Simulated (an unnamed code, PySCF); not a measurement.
A molecule has these computed properties:

```
Quantity                                                                                                                                                                                                    Result
--------------------------------------------------------------------------------------------------------------------------------------------------------------------------------------------------  --------------
orbital gap (B3LYP/def2-TZVPD, PySCF; gas phase, geometry ωB97X-D3(BJ)/def2-SVP)                                                                                                                           4.12 eV
atomisation energy De (RI-MP2/CBS(def2-TZVPPD,def2-QZVPPD)+[CCSD(T)-MP2]/def2-TZVPPD, the unnamed code; geometry B3LYP-D3(BJ)/def2-TZVP (unnamed code). Frozen core, no spin-orbit coupling)                        165.4 kcal/mol
orbital gap (B3LYP/def2-TZVPD, PySCF; gas phase, geometry PBE-D3(BJ)/def2-SVP)                                                                                                                             4.04 eV
mean static polarisability (B3LYP/def2-TZVPD, PySCF; gas phase, geometry ωB97X-D3(BJ)/def2-SVP)                                                                                                         89.4 bohr³
mean static polarisability (PBE/def2-TZVPD, PySCF; gas phase, geometry PBE-D3(BJ)/def2-SVP)                                                                                                             94.2 bohr³
vertical ionisation energy (to the doublet) (RI-MP2/CBS(def2-TZVPPD,def2-QZVPPD)+[CCSD(T)-MP2]/def2-TZVPPD, the unnamed code; geometry B3LYP-D3(BJ)/def2-TZVP (unnamed code). Frozen core, no spin-orbit coupling)         9.77 eV
dipole moment (B3LYP/def2-TZVPD, PySCF; gas phase, geometry PBE-D3(BJ)/def2-SVP)                                                                                                                            3.28 D
highest occupied level (B3LYP/def2-TZVPD, PySCF; gas phase, geometry PBE-D3(BJ)/def2-SVP)                                                                                                                 -7.61 eV
orbital gap (PBE/def2-TZVPD, PySCF; gas phase, geometry PBE-D3(BJ)/def2-SVP)                                                                                                                               2.80 eV
```

Question: Identify it.
A. Br2Sn (SMILES [Br][Sn][Br])
B. H4Sn (SMILES [SnH4])
C. Br2Sb+ (SMILES [Br][Sb+][Br])
D. HOSn+ (SMILES [OH+]=[Sn])

Answer: A, Br2Sn (SMILES [Br][Sn][Br]). The others differ: HOSn+ (SMILES [OH+]=[Sn]) has mean static polarisability 31.6 bohr³ (PBE/def2-TZVPD, PySCF; gas phase, geometry r2SCAN-D4/def2-TZVP) and mean static polarisability 30.8 bohr³ (B3LYP/def2-TZVPD, PySCF; gas phase, geometry r2SCAN-D4/def2-TZVP); H4Sn (SMILES [SnH4]) has orbital gap 7.12 eV (PBE/def2-TZVPD, PySCF; gas phase, geometry PBE0-D3(BJ)/def2-TZVPD) and mean static polarisability 46.4 bohr³ (PBE/def2-TZVPD, PySCF; gas phase, geometry PBE0-D3(BJ)/def2-TZVPD); Br2Sb+ (SMILES [Br][Sb+][Br]) has orbital gap 2.15 eV (PBE/def2-TZVPD, PySCF; gas phase, geometry r2SCAN-D4/def2-SVP) and mean static polarisability 78.2 bohr³ (PBE/def2-TZVPD, PySCF; gas phase, geometry r2SCAN-D4/def2-SVP).

The unnamed code is a program for electronic structure.
